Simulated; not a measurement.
# H2Se, a known structure type with other elements, at an estimated volume

```yaml
crystal:
  lattice:
    - [0.00000, 3.03009, 3.03009]
    - [3.03009, 0.00000, 3.03009]
    - [3.03009, 3.03009, 0.00000]
  atoms:
    - { symbol: H, position: [0.25000, 0.25000, 0.25000] }
    - { symbol: H, position: [0.75000, 0.75000, 0.75000] }
    - { symbol: Se, position: [0.00000, 0.00000, 0.00000] }
```

The numbers come from plane-wave PAW DFT: PBE, no spin polarisation, 420 eV, 10×10×10 Γ-centred k points, fermi-dirac occupations (width 0.0142 eV). Nothing was relaxed.

(1) Is it stable against the elements?

(2) What does the stress say?

(3) What do density and ELF say about some of the short contacts?

(4) Metal or insulator?

Origin: a known structure type with other elements, at an estimated volume, so it need not be a known compound. Caveats: many states at the Fermi level without spin polarisation, so a magnetic state may lie lower.

Results:

(1) 1.39 eV an atom against the elements' usual phases (free molecules for gases, crystals otherwise, with no correction for O₂ or N₂), so at this geometry it isn't bound against them. Relaxing would lower it.

(2) The pressure is -12.7 GPa (compression positive), so with the atoms held at these fractions the cell would first shrink.

(3) H–Se at 2.62 Å: least valence density 0.13 e/Å³ and ELF 0.35 there. H–H at 3.03 Å: least valence density 0.04 e/Å³ and ELF 0.06 there. Both are smooth PAW fields, read partly inside the augmentation spheres.

(4) It is a metal, with about 1.5 states/eV a cell as the mean within 0.25 eV of the Fermi level, mostly Se p (90 %).

Cost: the run behind this (3 atoms in its input) took 10 s (wall time) on one thread (processor not recorded). The program was a development build.
